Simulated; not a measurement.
Data:

TiPbO3 (cubic perovskite)

```yaml
crystal:
  lattice:
    - [3.96648, 0.00000, 0.00000]
    - [0.00000, 3.96648, 0.00000]
    - [0.00000, 0.00000, 3.96648]
  atoms:
    - { symbol: Pb, position: [0.00000, 0.00000, 0.00000] }
    - { symbol: Ti, position: [0.50000, 0.50000, 0.50000] }
    - { symbol: O, position: [0.00000, 0.50000, 0.50000] }
    - { symbol: O, position: [0.50000, 0.50000, 0.00000] }
    - { symbol: O, position: [0.50000, 0.00000, 0.50000] }
```

In each cell atom 3 (O, nearest neighbour Ti at 1.983 Å; its periodic images, 4.0 Å or more away, move with it) moves by s·(-1.000, 0.000, 0.000) (towards the nearest neighbour), the rest being held.

These are PBE (plane waves to 420 eV, PAW, scalar-relativistic) values and carry that method's errors. k mesh 7×7×7 (Γ-centred), Fermi-Dirac smearing 0.05 eV. The energy includes the smearing's −TS. Left out: 4 of 11 points, with atoms too close for the PAW data. Spin-orbit coupling is left out, though Pb is heavy. This is a high-temperature form of TiPbO3. TiPbO3 is run without spin polarisation. TiPbO3 was relaxed with its symmetry unable to fall. ΔE is measured from the undisplaced structure.

The scan covers s from -0.240 to 0.240 Å in 7 points.

### Question
Is this a single well or a double well?

### Answer
A single well with its minimum at or next to zero displacement.

### Question
Is the energy the same for equal positive and negative displacements?

### Answer
Even: the same for both signs. With its periodic images moving along, the atom's site symmetry in this cell is 4/mmm.

### Question
What is the energy change at s = 0.240 Å?

### Answer
281.5 meV/cell.

### Question
What force acts on the atom along the line at s = -0.240 Å?

### Answer
2.93 eV/Å.

### Question
What is the force constant k = d²E/ds² of this move at s = 0?

### Answer
7.36 eV/Å².

(For displaced atoms, the force is minus the slope of the energy, and its curvature is a force constant, which sets phonon frequencies.)
